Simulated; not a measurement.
Given:

RbNdSe$_{2}$:
```
CELL_PARAMETERS angstrom
      2.18458     1.26127     7.93058
     -2.18458     1.26127     7.93058
      0.00000    -2.52253     7.93058
ATOMIC_POSITIONS crystal
  Se 0.23304 0.23304 0.23304
  Se 0.76696 0.76696 0.76696
  Nd 0.50000 0.50000 0.50000
  Rb 0.00000 0.00000 0.00000
```
Starting moments (μB, in the order of the atoms Se Se Nd Rb): -0.1 -0.1 3.1 0.0.

This is the r²SCAN-relaxed structure.

Task: All from r²SCAN (plane waves, PAW), unless another level is named. Predict the band gap.

Result: 1.53 eV (indirect).

Task: Give the smallest direct gap on the standard path.

Result: 1.68 eV.

Task: What about the conduction-band minimum?

Result: at L (3 equivalent valleys).

Task: Give the weight of the conduction-edge state by species (Voronoi cells).

Result: Nd 98 %.

Task: Next, the weight of the valence-edge state by species (Voronoi cells)?

Result: Se 87 %, Nd 12 %.

Space group R-3m. The workflow started from an entry of the Crystallography Open Database (COD, 153 K). Its standing as an ambient phase is unchecked. The cell was relaxed with r²SCAN under the symmetry of its start; whether a distortion lowers the energy is not shown. The final state is ferromagnetic, the only order run, not a proven ground state. The cell computed holds one magnetic atom, so no antiferromagnetic order was within reach. Caveat: open 4f shells can settle in a state that is not the lowest. Other orbital occupations within this spin state were not tried. No Hubbard U is applied. Point labels and valley counts follow the cell and symmetry of the run, lower than the named group. Spin–orbit coupling is left out wherever it is not named.

Potentials: the later of the program's two PAW sets.
